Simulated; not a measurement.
Nb2AlB2:
```cif
data_Al2B4Nb4
_chemical_formula_sum 'Al2 Nb4 B4'
_space_group_name_H-M_alt 'Cmmm'
_space_group_IT_number 65
_space_group_name_Hall '-C 2 2'
_cell_length_a 3.14538
_cell_length_b 11.62014
_cell_length_c 3.31058
_cell_angle_alpha 90.000
_cell_angle_beta 90.000
_cell_angle_gamma 90.000
loop_
_atom_site_label
_atom_site_type_symbol
_atom_site_symmetry_multiplicity
_atom_site_Wyckoff_symbol
_atom_site_fract_x
_atom_site_fract_y
_atom_site_fract_z
_atom_site_occupancy
Al1 Al 2 a 0.00000 0.00000 0.00000 1
Nb1 Nb 4 j 0.50000 0.14200 0.50000 1
B1 B 4 i 0.00000 0.21042 0.00000 1
```
(The calculation used a cell of 5 atoms; values per cell refer to that cell.)

Relaxed with r²SCAN in a plane-wave PAW code. Indices refer to the conventional cell of Cmmm, a = 3.145 Å, b = 11.620 Å, c = 3.311 Å, α = β = γ = 90.00°.

**Question.** Simulate the powder diffraction pattern (Co Kα, λ = 1.79026 Å; lines above 1 %) up to 2θ = 90°.

**Answer.** Simulated powder pattern, Co Kα, λ = 1.79026 Å (kinematic, ideal powder, no thermal factors, no anomalous dispersion; the 30 strongest lines at most, above 1 %, up to 2θ = 90°):

| 2θ (°) | d (Å) | I/Imax (%) | hkl |
|---|---|---|---|
| 17.73 | 5.810 | 12 | (020) |
| 31.37 | 3.311 | 71 | (001) |
| 34.29 | 3.036 | 42 | (110) |
| 35.89 | 2.905 | 44 | (040) |
| 36.26 | 2.876 | 13 | (021) |
| 43.01 | 2.442 | 100 | (130) |
| 47.16 | 2.238 | 100 | (111) |
| 48.40 | 2.184 | 89 | (041) |
| 54.20 | 1.965 | 68 | (131) |
| 55.06 | 1.937 | 14 | (060) |
| 57.23 | 1.869 | 9.5 | (150) |
| 64.75 | 1.672 | 6.6 | (061) |
| 65.47 | 1.655 | 22 | (002) |
| 69.38 | 1.573 | 19 | (200) |
| 75.14 | 1.468 | 18 | (170) |
| 76.04 | 1.453 | 8.7 | (112) |
| 76.09 | 1.453 | 5.9 | (080) |
| 76.98 | 1.438 | 10 | (042) |
| 78.12 | 1.421 | 11 | (201) |
| 80.67 | 1.383 | 9.1 | (240) |
| 80.89 | 1.380 | 2.9 | (221) |
| 81.58 | 1.370 | 32 | (132) |
| 83.67 | 1.342 | 36 | (171) |
| 84.59 | 1.330 | 4.5 | (081) |
| 89.08 | 1.276 | 33 | (241) |

The start of the workflow was typed in or built on a structure type; neither database checked (COD, Materials Project) lists it. Whether it is the stable phase at ambient conditions was not checked. The r²SCAN relaxation kept the symmetry of its start; its stability against distortions is not shown here. The run is not spin-polarised.

Potentials: the earlier of the program's two PAW sets. The files were generated under PBE; for other functionals the program regenerates the frozen cores, and for LDA and PBEsol the local potential too.
